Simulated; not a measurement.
**Which structure for RaSe?**

Method: PBE, scalar-relativistic; spin polarisation where moments were expected; PAW, 600 eV, Gaussian smearing of 0.05 eV.

6 relaxed cells of RaSe are compared, each from another structure type and at zero pressure. Energies are at 0 K and, with meshes that differ between cells, good to about 5 meV/atom.

| start | final group | ΔE (meV/atom) | V (Å³/atom) | gap (eV) | B0 (GPa) | unlike neighbours of Ra | their mean distance (Å) |
| --- | --- | --- | --- | --- | --- | --- | --- |
| rocksalt | Fm-3m | 0 | 40.31 | 2.25 | 33 | 6 | 3.43 |
| wurtzite | P6_3/mmc | 107 | 48.86 | 2.06 | 26 | 5 | 3.36 |
| CrB-type | Cmcm | 119 | 37.49 | 2.09 | – | 7 | 3.53 |
| WC-type | P-6m2 | 121 | 39.89 | 1.70 | 31 | 6 | 3.43 |
| CsCl-type | Pm-3m | 167 | 34.30 | 1.71 | 36 | 8 | 3.55 |
| zincblende | F-43m | 236 | 53.34 | 1.98 | 22 | 4 | 3.26 |

Unlike neighbours are counted within 20 % of the shortest unlike distance from the first Ra site.

The lowest is the rocksalt start (final group Fm-3m), 107 meV/atom under the wurtzite start (final group P6_3/mmc, that is h-MgO-type); for scale, kT at 300 K is 26 meV. The bonds lengthen as the coordination of Ra rises (3.26 Å with 4 neighbours, 3.36 Å with 5 neighbours, 3.43 Å with 6 neighbours, a mean of 2 cells, 3.53 Å with 7 neighbours, 3.55 Å with 8 neighbours), since the same electrons are shared among more bonds, and yet the volume falls (53.3, 48.9, 40.1, 37.5, 34.3 Å³/atom), because higher coordination packs the atoms more densely. Some starts (wurtzite to h-MgO-type) relaxed away from their type, so their rows describe the final cell.

The candidates were built on structure types; other structures may lie lower still. Spin–orbit coupling is left out, which matters for the heaviest elements here. The gaps are differences of one-electron levels.

All runs used the PAW datasets of the set soft_2.

Wall-clock times with 2 to 4 atoms in the input, where recorded: PBE single point (27 runs), 3.3 s to 2.5 min each; PBE fixed-volume relaxation (14 runs), 7.2 to 58 s each. They ran on 2 threads of AMD EPYC 7B13 (Zen 3) or Arm Neoverse V2 (where recorded). Launch command of the longest: `dft run input.yaml --threads 2 --pin off --max-ram 3072MiB --backend cpu --events-out ev --progress --plain --runs-dir out`. This isn't a like-for-like benchmark. Some hosts were shared, and the program was a development build.
